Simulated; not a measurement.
Input and command of a plane-wave DFT calculation:

```yaml
crystal:
  lattice:
    - [-2.0383540158, 2.0383540158, 5.0028356572]
    - [2.0383540158, -2.0383540158, 5.0028356572]
    - [2.0383540158, 2.0383540158, -5.0028356572]
  atoms:
    - { symbol: "Y", position: [0.0, 0.0, 0.0] }
    - { symbol: Al, position: [0.3787390556, 0.3787390556, 0.0] }
    - { symbol: Al, position: [0.6212609444, 0.6212609444, 0.0] }
    - { symbol: Pt, position: [0.75, 0.25, 0.5] }
    - { symbol: Pt, position: [0.25, 0.75, 0.5] }
basis:
  ecutwfc: 420
kpoints:
  mp_grid: { grid: [8, 8, 8] }
hamiltonian:
  xc: pbesol
scf:
  occupations: { method: gaussian, width: 0.1 }
output:
  forces: true
  stress: true
  eigenvalues: true
relax:
  adjacent_minimum: "off"
  f_tol: 0.05
  max_steps: 60
  cell: { stress_tol: 0.5 }
```

```bash
dft run input.yaml --threads 1 --pin off --max-ram 2560MiB --backend cpu --events-out ev --progress --plain --runs-dir out
```

Processor: Arm Neoverse N1, 1 thread, on a host shared with other jobs.

**Question.** Estimate time, memory and problem size.

**Answer.** About 110 s on 1 thread of Arm Neoverse N1, on a shared host, peak memory 0.44 GiB. It solves 32 bands at 59 k points (the mesh reduced by symmetry) with about 1725 plane waves (on the last cell), in 39 SCF iterations over 7 ionic steps.
